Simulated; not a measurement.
An input for a plane-wave PAW code:

```yaml
crystal:
  lattice:
    - [4.2132442749, 0.0, 0.0]
    - [0.0, 4.2132442749, 0.0]
    - [0.0, 0.0, 4.2132442749]
  atoms:
    - { symbol: Ac, position: [0.0, 0.0, 0.0] }
    - { symbol: Cu, position: [0.0, 0.5, 0.5] }
    - { symbol: Cu, position: [0.5, 0.5, 0.0] }
    - { symbol: Cu, position: [0.5, 0.0, 0.5] }
basis:
  ecutwfc: 600
  ecutrho_ratio: 5
kpoints:
  mp_grid: { grid: [8, 8, 8] }
hamiltonian:
  xc: lda
scf:
  occupations: { method: gaussian, width: 0.05 }
output:
  forces: true
  stress: true
  eigenvalues: true
```

The cell came from substitution into a structure type; no database entry of this phase was matched, which doesn't show that none exists.

Output, machine lines left out:

```
Pseudopotentials: kind: paw
Pseudopotential: Ac, paw, valence charge 21, recommended cutoff 590 eV (normal), Ac.paw
Pseudopotential: Cu, paw, valence charge 19, recommended cutoff 420 eV (normal), Cu.paw
Crystal: 4 atoms, lattice volume = 74.791 Å³
Basis set: ecut = 600 eV, 2517 PW (Γ)
Bands: 47, of which v1, the nominal top of the filled ones, is band 39 counted from 1 (38 counted from 0)
Symmetry: 48 space group operations
Space group: Pm-3m (ITA 221), of the structure as read, at distance tolerance 4.2e-5 Å
k-points: 35 of 512
Initial density: superposition of atomic densities (chi_scale 0.1, normalization cell, long waves kept (reshape's long-wave potential 0.00 eV rms))
Initial wavefunctions: pseudopotential atomic-orbital guess
Functional: x = slater, c = lda
```

```
SCF iter   1: F=—  HF=-35364.006827 eV  |F-HF|=—  |Δ(HF+E_count)|=         —  Δρ=7.26e-1  dr2=3.47e2
SCF iter   2: F=—  HF=-35345.123056 eV  |F-HF|=—  |Δ(HF+E_count)|=    1.89e1  Δρ=2.21e-1  dr2=3.03e1
SCF iter   3: F=—  HF=-35342.567009 eV  |F-HF|=—  |Δ(HF+E_count)|=    2.56e0  Δρ=9.58e-2  dr2=6.48e0
SCF iter   4: F=—  HF=-35341.754267 eV  |F-HF|=—  |Δ(HF+E_count)|=   8.13e-1  Δρ=3.01e-2  dr2=7.48e-1
SCF iter   5: F=—  HF=-35341.665391 eV  |F-HF|=—  |Δ(HF+E_count)|=   8.89e-2  Δρ=1.36e-2  dr2=1.90e-1
SCF iter   6: F=—  HF=-35341.632416 eV  |F-HF|=—  |Δ(HF+E_count)|=   3.30e-2  Δρ=5.30e-3  dr2=3.08e-2
SCF iter   7: F=—  HF=-35341.627173 eV  |F-HF|=—  |Δ(HF+E_count)|=   5.24e-3  Δρ=2.66e-3  dr2=4.97e-3
SCF iter   8: F=—  HF=-35341.626348 eV  |F-HF|=—  |Δ(HF+E_count)|=   8.24e-4  Δρ=8.11e-4  dr2=5.33e-4
SCF iter   9: F=—  HF=-35341.626240 eV  |F-HF|=—  |Δ(HF+E_count)|=   1.08e-4  Δρ=8.97e-5  dr2=7.32e-6
SCF iter  10: F=—  HF=-35341.626244 eV  |F-HF|=—  |Δ(HF+E_count)|=   3.40e-6  Δρ=1.56e-5  dr2=2.86e-7
SCF iter  11: F=—  HF=-35341.626243 eV  |F-HF|=—  |Δ(HF+E_count)|=   3.85e-8  Δρ=1.08e-5  dr2=1.11e-7
SCF iter  12: F=-35341.626243 eV  HF=-35341.626243 eV  |F-HF|=2.40e-9  |Δ(HF+E_count)|=   2.40e-8  Δρ=1.92e-6  dr2=4.29e-9
```

```
SCF 1 converged in 12 iterations: F = -35341.626243 eV  dr2 = 4.29e-9
SCF converged after 12 iterations
Free energy (F): -35341.626243 eV
E sigma→0 (E₀):  -35341.624555 eV
Entropy (-TS):   -0.003378 eV (-0.844 meV/atom)
Fermi energy:    15.088905 eV
--- Per-component energies (eV) ---
  E_band       = -1748.477590
  E_kinetic    = 1305.296803
  E_local      = -16662.965500  (includes V_loc(G=0)·N_el)
  E_nonlocal   = 1824.225534
  E_hartree    = 7079.362173
  E_xc         = -880.211131
  E_vxc        = -571.335950  (∫ρ·V_xc dr)
  E_paw        = -16080.653446  (= ΣΔE_a)
  E_vpaw       = -1802.427569  (= ΣTr[D̂ρ^β])
  E_aug_tail   = 0.000918  (compensation charges beyond the density's cutoff)
  E_ewald      = -11928.386793
  E_core_change = 1.708577  (= ΣΔE_core)
  E_smearing   = -0.003378  (= −TS)
--- Forces (eV/Å), atoms counted from 1 ---
  atom   1  Ac     0.00000000     0.00000000     0.00000000
  atom   2  Cu     0.00000000     0.00000000     0.00000000
  atom   3  Cu     0.00000000     0.00000000     0.00000000
  atom   4  Cu     0.00000000     0.00000000     0.00000000
--- Stress (GPa, compression-positive) ---
        1.476132       0.000000       0.000000
        0.000000       1.476132       0.000000
        0.000000       0.000000       1.476132
  P = ⅓ Tr σ = 1.4761 GPa (14.761 kbar)
```

In short (LDA): pressure 1.5 GPa, gap on the mesh zero (metallic).

Total energies depend on the potentials used, so only differences within one code and one set of settings carry meaning.

For elements this heavy, spin–orbit coupling would shift levels and gaps; it isn't included here.

Time and hardware: of two timed runs behind this (LDA single point; inputs of 4 atoms), the shorter needed 9.8 s of wall time and the longer 35 s, on 4 threads (processor not recorded). The program was a development build.
